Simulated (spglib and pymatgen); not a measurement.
Film: Ge2Mo, I4/mmm (No. 139), a = b = 3.3202 Å, c = 8.1864 Å, α = β = γ = 90.00°.

Substrate: ZnO, P6₃mc (No. 186), a = b = 3.2373 Å, c = 5.2221 Å, α = β = 90.00°, γ = 120.00°; face (110).

Task: How well do low-index faces of Ge2Mo match ZnO (110)? Give a small common cell within about 3 % in length and 1 % in angle.

Result: One answer among several that fit: lattice matching after Zur and McGill, cells up to 250 Å², about 3 % in length and 1 % in angle, strain as put on the film; geometry alone, chemistry at the interface ignored.

```csv
film face,film meshes,substrate meshes,area (Å²),side 1 (Å),side 2 (Å),angle (°),strain 1 (%),strain 2 (%)
(001),none,–,–,–,–,–,–,–
(100),none,–,–,–,–,–,–,–
(110),12,8,234.3,12.37,19.27,79.4,-1.0,+2.6
(101),none,–,–,–,–,–,–,–
```

ZnO: Structure: Materials Project mp-2133, relaxed with DFT.

The structure is the DFT-relaxed one (GGA, GGA+U or r2SCAN) of Materials Project entry mp-10201. Analysis: spglib and pymatgen, 0.01 Å.
